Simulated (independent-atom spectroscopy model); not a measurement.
# X-ray reflectivity of In / Zr / Nb₂O₅ / InP

Model calculation of the specular X-ray reflectivity by Parratt recursion with Névot-Croce roughness and Henke factors; no beam divergence or background; θ is the grazing angle of incidence, not 2θ. Photon energy 8047.8 eV; layers from the top.

```
layer  density (g/cm³)  thickness (nm)  roughness of its top (nm)
   In             6.45            1.68                       0.29
   Zr             5.77            40.4                        0.2
Nb₂O₅             4.54            7.31                        0.3
  InP             4.81       substrate                       0.68
```

```csv
θ (°),log₁₀ R
0.07,-0.02
0.09,-0.02
0.11,-0.03
0.13,-0.03
0.15,-0.04
0.17,-0.04
0.19,-0.05
0.21,-0.06
0.23,-0.07
0.25,-0.08
0.27,-0.09
0.29,-0.12
0.31,-0.17
0.33,-0.38
0.35,-0.71
0.37,-0.87
0.39,-1.20
0.41,-1.18
0.43,-1.30
0.45,-1.62
0.47,-1.60
0.49,-1.56
0.51,-1.77
0.53,-2.01
0.55,-1.93
0.57,-1.89
0.59,-2.05
0.61,-2.27
0.63,-2.26
0.65,-2.18
0.67,-2.25
0.69,-2.43
0.71,-2.54
0.73,-2.49
0.75,-2.45
0.77,-2.54
0.79,-2.70
0.81,-2.78
0.83,-2.71
0.85,-2.67
```

The reflectivity stays below one half from 0.33° on. Away from its ends the grid shows 6 minima deeper than 0.02 in log₁₀ R, and log₁₀ R is -2.7 at 0.85°.
